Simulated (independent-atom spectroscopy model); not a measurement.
Calculated: angle-resolved photoelectron peak ratio of a uniform film on a substrate, with effective attenuation lengths from TPP-2M inelastic mean free paths (nominal band gaps) corrected for elastic scattering by the single-scattering albedo, Dirac-Hartree-Slater cross sections, magic-angle geometry in the dipole approximation. Angles are from the surface normal. Film Zr (5.88 g/cm³) on GaN (6.15 g/cm³), photon energy 1486.7 eV, peaks Zr 3p3/2 (film) and Ga 2p3/2 (substrate).

Attenuation lengths: 2.05 nm for the film peak in the film, 0.834 nm for the substrate peak in the film and 0.707 nm in the substrate.

Question: The model is R = R∞·[1 − exp(−d/(L_f cos θ))]/exp(−d/(L_s cos θ)), with L_f and L_s the lengths of the film and substrate peaks in the film, and R∞ = 0.6151 the ratio of the two bulk signals. How thick is the film?

| emission angle (°) | film/substrate ratio |
| --- | --- |
| 0 | 2.27 |
| 10 | 2.36 |
| 20 | 2.67 |
| 30 | 3.34 |
| 40 | 4.80 |
| 45 | 6.19 |
| 50 | 8.54 |
| 55 | 13.0 |

Answer: d = 1.6 nm. At normal emission 1 − exp(−d/L_f) = 0.541 and exp(−d/L_s) = 0.147, which gives R ≈ 2.27.
